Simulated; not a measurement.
Sb2Os:
```
Sb2Os
1.0
    6.01446     0.00000     0.00000
    0.00000     6.76391     0.00000
    0.00000     0.00000     3.25413
Os Sb
2 4
Direct
  0.00000   0.00000   0.00000
  0.50000   0.50000   0.50000
  0.18161   0.35792   0.00000
  0.81839   0.64208   0.00000
  0.68161   0.14208   0.50000
  0.31839   0.85792   0.50000
```

Relaxed with PBE. Special points in fractions of this cell's reciprocal vectors: Γ (0.000, 0.000, 0.000); X (0.500, 0.000, 0.000); S (0.500, 0.500, 0.000); Y (0.000, 0.500, 0.000); Z (0.000, 0.000, 0.500); U (0.500, 0.000, 0.500); R (0.500, 0.500, 0.500); T (0.000, 0.500, 0.500).

Task: List the band energies nearest the valence-band maximum at these points for DFT-PBE with PAW potentials.

Result: In eV from the valence-band maximum; about four levels below and three above (degenerate sets whole), none deeper than 8.9 eV; points with the same levels are listed once.

| k | below | above |
|---|---|---|
| Γ | -1.09 -0.47 -0.43 -0.39 | 2.06 2.35 3.34 |
| X | -0.73 -0.73 -0.56 -0.56 | 2.90 2.90 4.01 4.01 |
| S | -0.93 -0.93 -0.44 -0.44 | 1.60 1.60 4.07 4.07 |
| Y | -0.60 -0.60 -0.38 -0.38 | 2.45 2.45 3.02 3.02 |
| Z | -1.30 -1.30 -0.56 -0.56 | 1.03 1.03 1.97 1.97 |
| U | -1.57 -1.57 -0.77 -0.77 | 1.31 1.31 2.44 2.44 |
| R | -1.49 -1.49 0.00 0.00 | 1.04 1.04 2.35 2.35 |
| T | -1.61 -1.61 -0.41 -0.41 | 1.02 1.02 1.36 1.36 |

Space group Pnnm. The workflow started from an entry of the Crystallography Open Database (COD, 298 K). Whether it is the stable phase at ambient conditions was not checked. The PBE relaxation kept the symmetry of its start; its stability against distortions is not shown here. The run is not spin-polarised. Scalar-relativistic: spin–orbit coupling is off unless named, which matters more the heavier the elements.

Potentials: the later of the program's two PAW sets.
